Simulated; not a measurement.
## Sensitivity of the gradients in KCl with Ba replacing K to the input

This input was run with an electronic-structure code:

```yaml
crystal:
  lattice:
    - [0.0, 9.43941, 9.43941]
    - [9.43941, 0.0, 9.43941]
    - [9.43941, 9.43941, 0.0]
  atoms:
    - { symbol: Ba, position: [0.0, 0.0, 0.0], spin: 1.0 }
    - { symbol: K, position: [0.0, 0.0, 0.3333333333] }
    - { symbol: K, position: [0.0, 0.0, 0.6666666667] }
    - { symbol: K, position: [0.0, 0.3333333333, 0.0] }
    - { symbol: K, position: [0.0, 0.3333333333, 0.3333333333] }
    - { symbol: K, position: [0.0, 0.3333333333, 0.6666666667] }
    - { symbol: K, position: [0.0, 0.6666666667, 0.0] }
    - { symbol: K, position: [0.0, 0.6666666667, 0.3333333333] }
    - { symbol: K, position: [0.0, 0.6666666667, 0.6666666667] }
    - { symbol: K, position: [0.3333333333, 0.0, 0.0] }
    - { symbol: K, position: [0.3333333333, 0.0, 0.3333333333] }
    - { symbol: K, position: [0.3333333333, 0.0, 0.6666666667] }
    - { symbol: K, position: [0.3333333333, 0.3333333333, 0.0] }
    - { symbol: K, position: [0.3333333333, 0.3333333333, 0.3333333333] }
    - { symbol: K, position: [0.3333333333, 0.3333333333, 0.6666666667] }
    - { symbol: K, position: [0.3333333333, 0.6666666667, 0.0] }
    - { symbol: K, position: [0.3333333333, 0.6666666667, 0.3333333333] }
    - { symbol: K, position: [0.3333333333, 0.6666666667, 0.6666666667] }
    - { symbol: K, position: [0.6666666667, 0.0, 0.0] }
    - { symbol: K, position: [0.6666666667, 0.0, 0.3333333333] }
    - { symbol: K, position: [0.6666666667, 0.0, 0.6666666667] }
    - { symbol: K, position: [0.6666666667, 0.3333333333, 0.0] }
    - { symbol: K, position: [0.6666666667, 0.3333333333, 0.3333333333] }
    - { symbol: K, position: [0.6666666667, 0.3333333333, 0.6666666667] }
    - { symbol: K, position: [0.6666666667, 0.6666666667, 0.0] }
    - { symbol: K, position: [0.6666666667, 0.6666666667, 0.3333333333] }
    - { symbol: K, position: [0.6666666667, 0.6666666667, 0.6666666667] }
    - { symbol: Cl, position: [0.1666666667, 0.1666666667, 0.1666666667] }
    - { symbol: Cl, position: [0.1666666667, 0.1666666667, 0.5] }
    - { symbol: Cl, position: [0.1666666667, 0.1666666667, 0.8333333333] }
    - { symbol: Cl, position: [0.1666666667, 0.5, 0.1666666667] }
    - { symbol: Cl, position: [0.1666666667, 0.5, 0.5] }
    - { symbol: Cl, position: [0.1666666667, 0.5, 0.8333333333] }
    - { symbol: Cl, position: [0.1666666667, 0.8333333333, 0.1666666667] }
    - { symbol: Cl, position: [0.1666666667, 0.8333333333, 0.5] }
    - { symbol: Cl, position: [0.1666666667, 0.8333333333, 0.8333333333] }
    - { symbol: Cl, position: [0.5, 0.1666666667, 0.1666666667] }
    - { symbol: Cl, position: [0.5, 0.1666666667, 0.5] }
    - { symbol: Cl, position: [0.5, 0.1666666667, 0.8333333333] }
    - { symbol: Cl, position: [0.5, 0.5, 0.1666666667] }
    - { symbol: Cl, position: [0.5, 0.5, 0.5] }
    - { symbol: Cl, position: [0.5, 0.5, 0.8333333333] }
    - { symbol: Cl, position: [0.5, 0.8333333333, 0.1666666667] }
    - { symbol: Cl, position: [0.5, 0.8333333333, 0.5] }
    - { symbol: Cl, position: [0.5, 0.8333333333, 0.8333333333] }
    - { symbol: Cl, position: [0.8333333333, 0.1666666667, 0.1666666667] }
    - { symbol: Cl, position: [0.8333333333, 0.1666666667, 0.5] }
    - { symbol: Cl, position: [0.8333333333, 0.1666666667, 0.8333333333] }
    - { symbol: Cl, position: [0.8333333333, 0.5, 0.1666666667] }
    - { symbol: Cl, position: [0.8333333333, 0.5, 0.5] }
    - { symbol: Cl, position: [0.8333333333, 0.5, 0.8333333333] }
    - { symbol: Cl, position: [0.8333333333, 0.8333333333, 0.1666666667] }
    - { symbol: Cl, position: [0.8333333333, 0.8333333333, 0.5] }
    - { symbol: Cl, position: [0.8333333333, 0.8333333333, 0.8333333333] }
magnetization:
  spin_polarized: true
kpoints:
  mp_grid: { grid: [1, 1, 1] }
scf:
  occupations: { method: fermi_dirac, width: 0.01 }
hamiltonian:
  xc: pbe
  pseudopotentials: { kind: paw }
output:
  forces: true
  stress: true
  populations: true
  efg:
    quadrupole_moments_barn: { Ba: 0.236, K: 0.0603, Cl: -0.08112 }
    contact_densities: true
basis:
  ecutwfc: "400 eV"
```

It converged. Of its output the block on the nuclei alone is shown, without the SCF iterations, energies, forces and stress (one atom of each set):

```
--- PAW observables at the nuclei: V_zz in 10²¹ V/m², potentials from the cell's mean, atoms counted from 1 ---
  atom   1  Ba V_zz =    -0.000000   η = 0.0000   by run symmetry: forbidden   C_q = -0.0000 MHz
            electrostatic potential = -9615.652038 V   contact ρ = 2065467.936368 e/Å³   contact ρ_s (e/Å³): all electrons +0.015835, valence +0.015775
  atom   2  K  V_zz =    -0.300244   η = 0.5041   by run symmetry: allowed   C_q = -0.4378 MHz
            electrostatic potential = -2062.653596 V   contact ρ = 34767.499552 e/Å³   contact ρ_s (e/Å³): all electrons +0.001408, valence +0.001392
  atom   5  K  V_zz =    -0.005880   η = 0.0000   by run symmetry: allowed   C_q = -0.0086 MHz
            electrostatic potential = -2062.873079 V   contact ρ = 34767.341497 e/Å³   contact ρ_s (e/Å³): all electrons +0.000988, valence +0.000976
  atom  15  K  V_zz =    +0.337063   η = 0.0000   by run symmetry: allowed   C_q = +0.4915 MHz
            electrostatic potential = -2062.783849 V   contact ρ = 34767.376720 e/Å³   contact ρ_s (e/Å³): all electrons +0.001138, valence +0.001125
  atom  28  Cl V_zz =    +0.342233   η = 0.0000   by run symmetry: allowed   C_q = -0.6713 MHz
            electrostatic potential = -1773.208468 V   contact ρ = 24093.738726 e/Å³   contact ρ_s (e/Å³): all electrons +0.001432, valence +0.001416
  atom  30  Cl V_zz =    +1.515725   η = 0.0000   by run symmetry: allowed   C_q = -2.9731 MHz
            electrostatic potential = -1772.508616 V   contact ρ = 24094.292123 e/Å³   contact ρ_s (e/Å³): all electrons +0.002513, valence +0.002485
  atom  32  Cl V_zz =    +0.351362   η = 0.2672   by run symmetry: allowed   C_q = -0.6892 MHz
            electrostatic potential = -1773.246045 V   contact ρ = 24093.682322 e/Å³   contact ρ_s (e/Å³): all electrons +0.001303, valence +0.001289
  atom  41  Cl V_zz =    +0.000000   η = 0.0000   by run symmetry: forbidden   C_q = -0.0000 MHz
            electrostatic potential = -1773.302482 V   contact ρ = 24093.633130 e/Å³   contact ρ_s (e/Å³): all electrons +0.001184, valence +0.001171
```

(1) Can these gradients be trusted, and how do they compare with a run on standard settings?

## Answers

(1) Not as converged values. Against the standard input the change is `basis.ecutwfc`: not typed → 400 eV; `kpoints.mp_grid.grid`: [2, 2, 2] → [1, 1, 1]. A site carries the number of its first atom; V_zz in 10²¹ V/m².

| site | atom | V_zz standard | η standard | V_zz here | η here |
| --- | --- | --- | --- | --- | --- |
| Ba | 1 | 0.00 | – | 0.00 | – |
| K2 | 2 | -0.20 | 0.16 | -0.30 | 0.50 |
| K15 | 15 | 0.24 | 0.00 | 0.34 | 0.00 |
| Cl28 | 28 | 0.17 | 0.00 | 0.34 | 0.00 |
| Cl30 | 30 | 1.14 | 0.00 | 1.52 | 0.00 |
| Cl32 | 32 | 0.20 | 0.44 | 0.35 | 0.27 |

The largest change of V_zz is on Cl30, from 1.14 to 1.52. Where |V_zz| stays above 0.1, η moves most on K2, from 0.16 to 0.50. Other sites with |V_zz| of 0.02 or less aren't listed. At these positions the changed run has forces up to 0.3 eV/Å, so its atoms aren't at their own equilibrium. The absolute magnetisation of the cell goes from 0.7 to 0.0 μB. SCF iterations: 19 and 21. New warnings: cutoff below recommended, seeded moment not kept. In the changed run the cutoff of 400 eV lies below the one recommended for these PAW files and the k-mesh is coarser than the standard one, so its values aren't converged ones.

On the reference run: The defect repeats with the cell of 54 atoms, so it feels its images: sites between two images don't show the values beside a lone defect, and zeros or small values of η there can come from the images' arrangement. The defect cell has no gap above 0.1 eV on its mesh, so the values can hang on the smearing and the k-mesh. Without spin–orbit coupling (the program notes it for Ba) the gradients can shift by some per cent, and by up to a factor of two, as the program warns. The run lost most of its start moments on Ba; a state with other moments may lie lower. The neighbours have not yet relaxed around the defect (largest force 0.16 eV/Å), so a real crystal will differ.

Cost: of two timed runs behind this (inputs of 54 atoms), the shorter needed 30 s of wall time and the longer 82 s, on 4 threads of Intel Xeon 6975P-C (Granite Rapids). Launch command: `dft run input.yaml --threads 4 --pin off --max-ram 10240MiB --backend cpu --events-out ev --progress --plain --runs-dir out`. The hosts were shared with other jobs. The program was a development build.
